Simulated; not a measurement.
AgI:
```
AgI
1.0
    4.47316     0.00000     0.00000
   -2.23658     3.87387     0.00000
    0.00000     0.00000    14.96611
Ag I
4 4
Cartesian
  0.00000   0.00000   4.83255
  0.00000   0.00000  12.31560
  2.23658   1.29129   6.39317
  0.00000   2.58258  13.87623
  0.00000   0.00000   0.21680
  0.00000   0.00000   7.69986
  2.23658   1.29129   3.52359
  0.00000   2.58258  11.00665
```

Plane-wave PAW r²SCAN+D4 gives a gap of 1.97 eV without spin–orbit coupling, maximum at Γ, minimum at Γ.

### Question
What happens when spin–orbit coupling is switched on?

### Answer
The gap falls by 0.28 eV, to 1.69 eV; maximum at Γ, minimum at Γ.

### Question
Give the electron effective mass with spin–orbit coupling.

### Answer
0.20, 0.28, 0.28 mₑ (principal values).

### Question
Give the hole effective mass with spin–orbit coupling.

### Answer
0.40, 0.40, 1.9 mₑ (principal values).

Space group P6_3mc. The workflow started from a Materials Project entry (that database holds measured and hypothetical structures alike). Its sites differ from those of the usual phase in this space group: another stacking or structure type. The r²SCAN+D4 relaxation kept the symmetry of its start; its stability against distortions is not shown here. No spin polarisation was allowed.

Potentials: the earlier of the program's two PAW sets.
